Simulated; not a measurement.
Here is the system:

K2NaFeF6:
```cif
data_F6FeK2Na
_chemical_formula_sum 'K2 Na1 Fe1 F6'
_space_group_name_H-M_alt 'P 1'
_space_group_IT_number 1
_cell_length_a 5.85987
_cell_length_b 5.85987
_cell_length_c 5.85987
_cell_angle_alpha 60.000
_cell_angle_beta 60.000
_cell_angle_gamma 60.000
loop_
_space_group_symop_operation_xyz
  'x, y, z'
loop_
_atom_site_label
_atom_site_type_symbol
_atom_site_fract_x
_atom_site_fract_y
_atom_site_fract_z
_atom_site_occupancy
K1 K 0.25000 0.25000 0.25000 1
K2 K 0.75000 0.75000 0.75000 1
Na1 Na 0.50000 0.50000 0.50000 1
Fe1 Fe 0.00000 0.00000 0.00000 1
F1 F 0.76669 0.76669 0.23331 1
F2 F 0.23331 0.23331 0.76669 1
F3 F 0.23331 0.76669 0.76669 1
F4 F 0.76669 0.23331 0.23331 1
F5 F 0.76669 0.23331 0.76669 1
F6 F 0.23331 0.76669 0.23331 1
```
The run is spin-polarised.

This is the r²SCAN-relaxed structure.

**Question.** All from r²SCAN in a plane-wave PAW code, unless another level is named. Predict the Bader charges.

**Answer.** K +0.90, Na +0.90, Fe +2.07, F -0.80 e.

Space group Fm-3m. The workflow started from a Materials Project entry (that database holds measured and hypothetical structures alike); the Crystallography Open Database copy checked does not list it. Its standing as an ambient phase is unchecked. The cell was relaxed with r²SCAN under the symmetry of its start; whether a distortion lowers the energy is not shown. Magnetic state: ferromagnetic, chosen from 3 collinear starts compared on coarse meshes (ties went to the first, and starts can fall back to one state), not a proven ground state. Other orbital occupations within this spin state were not tried. No Hubbard U is applied.

Potentials: the later of the program's two PAW sets.
